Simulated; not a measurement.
## V$_{2}$OSTe as a free-standing sheet: computed properties

V2OSTe:
```
V2OSTe
1.0
    3.88863     0.00000     0.00000
    0.00000     3.88863     0.00000
    0.00000     0.00000    33.00000
O V Te S
1 2 1 1
Direct
  0.00000   0.00000   0.51446
  0.00000   0.50000   0.50726
  0.50000   0.00000   0.50726
  0.50000   0.50000   0.44723
  0.50000   0.50000   0.55277
```
The run is spin-polarised; directions of the spins, atom by atom: 0 ↑ ↓ 0 0.
The layer is periodic in x and y and isolated along z.

Method: the unnamed program at the PBE level (PAW). Lattice and atoms are relaxed at this level; other levels are named.

Structure:

```yaml
In-plane lattice: a = 3.889 Å
distance_between_the_outermost_nuclei: 3.48 Å
```

Electronic structure:

```yaml
electronic_character: metallic
work_function: 5.51 from the upper, 4.54 eV from the lower vacuum level
step_of_the_vacuum_level_across_the_layer: 0.98 eV
```

Magnetism:

```yaml
magnetic_order: antiferromagnetic
net_moment: 0.00 μB per atom
```

Space group P4mm (V2Se2O-type). The layer was typed in or built on a layer type; whether it exists free-standing was not checked. The cell was relaxed with PBE under the symmetry of its start, as lowered by the spin order; whether a distortion lowers the energy is not shown. The final state is antiferromagnetic, chosen from 3 collinear starts compared on coarse meshes (ties went to the first, and starts can fall back to one state), not a proven ground state. No Hubbard U is applied. The compound may be a true metal, but semilocal functionals without U, or a wrong spin order, can also close a gap. Spin–orbit coupling is left out wherever it is not named.

Potentials: the later of the program's two PAW sets.
